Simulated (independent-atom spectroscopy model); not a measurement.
Angle-resolved photoemission from 4.9 nm Bi₂Se₃ on InP

Model calculation of the angle-resolved photoelectron peak ratio of a uniform film on a substrate, with effective attenuation lengths from TPP-2M inelastic mean free paths (nominal band gaps) corrected for elastic scattering by the single-scattering albedo, Dirac-Hartree-Slater cross sections, magic-angle geometry in the dipole approximation. Angles are from the surface normal. Film Bi₂Se₃ (6.12 g/cm³) on InP (4.81 g/cm³), photon energy 1486.7 eV, peaks Bi 4f7/2 (film) and In 3d5/2 (substrate).

Attenuation lengths: 2.35 nm for the film peak in the film, 1.93 nm for the substrate peak in the film and 1.98 nm in the substrate.

The ratio is R = R∞·[1 − exp(−d/(L_f cos θ))]/exp(−d/(L_s cos θ)), with L_f and L_s the first two lengths and R∞ = 0.7070 the ratio of the bulk signals, which holds the third.

```tsv
emission angle (°)	film/substrate ratio
0	7.83
10	8.18
20	9.38
30	12.1
40	18.1
45	24.3
50	35.2
55	57.5
```
